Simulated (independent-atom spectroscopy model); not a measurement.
## X-ray reflectivity of GaAs / SiO₂

Model calculation of the specular X-ray reflectivity by Parratt recursion with Névot-Croce roughness and Henke factors; no beam divergence or background; θ is the grazing angle of incidence, not 2θ. Photon energy 8047.8 eV; layers from the top.

```tsv
layer	density (g/cm³)	thickness (nm)	roughness of its top (nm)
GaAs	5.3	2.96	0.82
SiO₂	2.2	substrate	0.38
```

```csv
θ (°),log₁₀ R
0.1,-0.01
0.15,-0.02
0.2,-0.04
0.25,-0.68
0.3,-1.02
0.35,-1.27
0.4,-1.46
0.45,-1.63
0.5,-1.79
0.55,-1.94
0.6,-2.09
0.65,-2.23
0.7,-2.38
0.75,-2.52
0.8,-2.67
0.85,-2.82
0.9,-2.97
0.95,-3.14
1,-3.30
1.05,-3.48
1.1,-3.67
1.15,-3.87
1.2,-4.09
1.25,-4.33
1.3,-4.59
1.35,-4.87
1.4,-5.16
1.45,-5.42
1.5,-5.56
1.55,-5.55
1.6,-5.48
1.65,-5.40
1.7,-5.35
1.75,-5.32
1.8,-5.31
1.85,-5.32
1.9,-5.34
1.95,-5.38
2,-5.42
2.05,-5.48
2.1,-5.54
2.15,-5.61
2.2,-5.68
2.25,-5.76
2.3,-5.84
2.35,-5.92
2.4,-6.00
2.45,-6.08
2.5,-6.17
2.55,-6.25
```

The reflectivity stays below one half from 0.25° on. Away from its ends the grid shows 1 minimum deeper than 0.02 in log₁₀ R, and log₁₀ R is -6.2 at 2.55°.
